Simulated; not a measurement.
Sn (diamond), relaxed and computed with several functionals (plane waves, PAW).

```csv
functional,a (Å)
r²SCAN+D4,6.545
PBE,?
r²SCAN,6.568
```

Problem. What belongs in the gaps?

Solution. 
- PBE, a (Å): 6.656

Not the usual ambient phase: Sn, diamond. All cells were relaxed under the symmetry of their starts (and spin orders); stability against distortions was not tested throughout. Spin–orbit coupling is left out wherever it is not named.

Potentials: the earlier of the program's two PAW sets. The files were generated under PBE; for other functionals the program regenerates the frozen cores, and for LDA and PBEsol the local potential too.

The program is a plane-wave DFT code.
